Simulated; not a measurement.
Sb$_{2}$Os in space group Pnnm (No. 58; Os on 2a, Sb on 4g), the unnamed program at the PBE level (PAW). The conduction-band minimum lies on the Γ–Z line, 51 % of the way from Γ, with 2 equivalent valleys. Second derivatives d²E/dk² of the lowest band at one valley (eV·Å²), along Cartesian directions:

| direction | d²E/dk² |
|---|---|
| [100] | 16.52 |
| [010] | 3.116 |
| [001] | 11.71 |
| [110] | 9.802 |
| [101] | 14.11 |
| [011] | 7.415 |

Problem. Find the principal effective masses, the density-of-states mass and the conductivity mass.

Solution. Off-diagonal terms follow from H_xy = H[110] − (H_xx + H_yy)/2, and m*/mₑ = 7.620 eV·Å² over each eigenvalue: 0.46, 0.65, 2.4. One valley's DOS mass (m₁m₂m₃)^(1/3) = 0.90, conductivity mass 3/(Σ 1/mᵢ) = 0.73 mₑ.

Problem. What effective density of states Nc follows at 300 K for parabolic valleys?

Solution. Nc = 2.509e19 × 2 × (0.90)^(3/2) ≈ 4.3e19 cm⁻³.

The workflow started from an entry of the Crystallography Open Database (COD, 298 K). Its standing as an ambient phase is unchecked. The PBE relaxation kept the symmetry of its start; its stability against distortions is not shown here. No spin polarisation was allowed. Scalar-relativistic: spin–orbit coupling is off unless named, which matters more the heavier the elements.

Potentials: the later of the program's two PAW sets.

Edges and masses are those of Kohn–Sham bands, whose gap is no quasiparticle gap.
